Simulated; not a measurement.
This input for PaSi2 in the AlB2-type structure was spoiled on purpose:

```yaml
crystal:
  lattice:
    - [4.015058055805, 0.0, 0.0]
    - [-2.007529027902, 3.477142273996, 0.0]
    - [0.0, 0.0, 3.8904436498]
  atoms:
    - { symbol: Pa, position: [0.0, 0.0, 0.0], spin: 2.0 }
    - { symbol: Si, position: [0.3333333333333, 0.6666666666667, 0.5] }
    - { symbol: Si, position: [0.6666666666667, 0.3333333333333, 0.5] }
basis:
  ecutwfc: 420
  ecutrho_ratio: 4
kpoints:
  mp_grid: { grid: [10, 10, 8] }
hamiltonian:
  xc: scan0x
scf:
  occupations: { method: gaussian, width: 0.05 }
  max_iter: 75
output:
  forces: true
  stress: true
magnetization:
  spin_polarized: true
```

Launched as:
```sh
dft run input.yaml --threads 4 --pin off --max-ram 4096MiB --backend cpu --events-out ev --progress --plain --runs-dir out
```

What is wrong with it?

An unknown functional. Against the sound input: hamiltonian.xc: "pbesol" → "scan0x" (the cap on iterations is only a precaution).

What the program printed:

```
Error: YAML parse error: error: line 16 column 7: hamiltonian.xc: unknown variant `scan0x`, expected one of `lda`, `lda-pw`, `pw92`, `pbe`, `pbesol`, `rpbe`, `revpbe`, `blyp`, `pbe0`, `revpbe0`, `b3lyp`, `b3lyp5`, `hse06`, `wpbeh`, `hiss`, `lc_wpbe`, `cam_b3lyp`, `hf`, `r2scan`, `r2scanh`, `r2scan0`, `r2scan50`
  --> <input>:16:7
   |
```

The input was refused before any iteration.  The run before the change (PBEsol, 420 eV, 10×10×8 mesh) gave:

```tsv
run	P (GPa)	gap on the mesh (eV)	cell moment (μB)	largest force component (eV/Å)
sound	0.0	metal	0.00	0.000
```

The two runs also differ in their start: the sound one had the moments 0.05, 0.00, 0.00 μB typed, and went on from the state of an earlier run.

The cell came from substitution into a structure type; whether the compound takes it is for experiment to say.

Of that run: The run wasn't fully tested for a lower electronic state. The starting moments died out; a magnetic state reached from other starts isn't excluded.
